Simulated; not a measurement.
MgSe (rock salt)

```
MgSe
1.0
    0.00000     2.73611     2.73611
    2.73611     0.00000     2.73611
    2.73611     2.73611     0.00000
Se Mg
1 1
Direct
  0.00000   0.00000   0.00000
  0.50000   0.50000   0.50000
```

The numbers are results of r2SCAN (plane waves to 500 eV, PAW, scalar-relativistic), not measurements. DFPT wavenumbers on a 8×8×8 k mesh, in cm⁻¹; i marks imaginary ones, q is in fractions of the reciprocal vectors of the cell shown, and the three acoustic modes at Γ are left out. The non-analytic (LO-TO) term is not included, so polar modes at Γ have their transverse values. MgSe was relaxed with its symmetry unable to fall.

### Question
Is the structure dynamically stable at Γ, L = (0.5, 0.0, 0.0), X = (0.5, 0.5, 0.0)?

### Answer
No imaginary mode at these points (lowest 88 cm⁻¹ at X = (0.5, 0.5, 0.0)); other wave vectors were not tested.

### Question
Predict the phonon wavenumbers at Γ, L = (0.5, 0.0, 0.0), X = (0.5, 0.5, 0.0).

### Answer
| q | wavenumbers (cm⁻¹) |
|---|---|
| Γ | 182 (×3) |
| L = (0.5, 0.0, 0.0) | 102 (×2), 179, 184 (×2), 333 |
| X = (0.5, 0.5, 0.0) | 88 (×2), 131, 196 (×2), 217 |
